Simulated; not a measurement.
GeS in space group Pnma (No. 62; Ge on 4c, S on 4c) at seven volumes, plane-wave PAW LDA, shape and atoms relaxed at each. One row is withheld.

| V (Å³/atom) | P (GPa) | gap on the k-mesh (eV) |
|---|---|---|
| 17.272 | 5.57 | 0.24 |
| 17.841 | ? | ? |
| 18.411 | 1.48 | 0.59 |
| 18.980 | 0.01 | 0.73 |
| 19.549 | -1.14 | 0.85 |
| 20.119 | -2.01 | 0.96 |
| 20.688 | -2.62 | 1.07 |

Problem. Fit the shown pressures and predict the withheld one.

Solution. P = (3/2)B₀(x^(7/2) − x^(5/2))[1 + (3/4)(B′ − 4)(x − 1)] with x = (V₀/V)^(2/3). Least squares on the six rows gives V₀ = 18.984 Å³/atom, B₀ = 42.2 GPa, B′ = 7.20. At V = 17.841, x = 1.0423 and P = 3.27 GPa. The run itself gave 3.30 GPa.

Problem. Do the same for the gap.

Solution. A parabola in y = ln(V/V₀) gives E_g = 0.73 + (4.5)y + (-7)y² eV; at y = -0.0621 that is 0.42 eV. The run gave 0.43 eV.

The LDA relaxation kept the symmetry of its start. A crystal of weakly bound layers computed without a dispersion correction: the cell and the soft elastic constants depend strongly on that. Scalar-relativistic: spin–orbit coupling is off unless named, which matters more the heavier the elements.

Potentials: the later of the program's two PAW sets.
